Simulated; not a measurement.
### Question
Each is relaxed and computed with plane-wave PAW PBEsol. Which is the only metal?
(A) SrGe2Au2, I4/mmm (Sr on 2a, Ge on 4e, Au on 4d)
(B) SrSnS3, Pnma (Pearson symbol oP20)
(C) SrZrO3, P4mm (Sr on 1b, Zr on 1a, O on 1a, O on 2c)
(D) SrTiO3, cubic perovskite

### Answer
A, SrGe2Au2, I4/mmm (Sr on 2a, Ge on 4e, Au on 4d). SrGe2Au2: metal; SrSnS3: gap 0.66 eV (indirect); SrZrO3: gap 3.35 eV (indirect); SrTiO3: gap 1.85 eV (indirect). Standing as an ambient phase not checked: SrGe2Au2, I4/mmm (Sr on 2a, Ge on 4e, Au on 4d); SrSnS3, Pnma (Pearson symbol oP20); SrZrO3, P4mm (Sr on 1b, Zr on 1a, O on 1a, O on 2c). Unstable at this level: SrZrO3, P4mm (Sr on 1b, Zr on 1a, O on 1a, O on 2c). All cells were relaxed under the symmetry of their starts (and spin orders); stability against distortions was not tested throughout. Rows with no word on spin ran without spin polarisation. Spin–orbit coupling is left out wherever it is not named.

Potentials: the later of the program's two PAW sets.
